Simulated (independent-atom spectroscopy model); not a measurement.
Calculated for a thin film: kinematic factor at the mean atomic weight, Rutherford cross section in the laboratory frame with L'Ecuyer screening, area = atoms × cross section. Energy loss, isotope splitting and nuclear resonances are left out, resolution is ideal, and atoms about as light as the ion give no peak. Conditions: 1.5 MeV ⁴He ions, scattering angle 160°.

Task: Which composition gives this spectrum?

```
energy (keV)  relative intensity
         860                 6.6
        1286               100.0
        1343                57.7
```

In this model the signal per atom, relative to the largest, is 0.0569 for the peak at 860, 0.577 for the peak at 1286, 1.00 for the peak at 1343.

A. CeSi₃Ru
B. CeSi₂Ru₂
C. CeSiRu
D. CeSi₂Ru₃

Result: D. Assignments: 860 Si, 1286 Ru, 1343 Ce. Intensity over signal per atom gives Si 6.6/0.0569 ≈ 120, Ru 100.0/0.577 ≈ 170, Ce 57.7/1.00 ≈ 58, in the ratio 2 : 3 : 1.
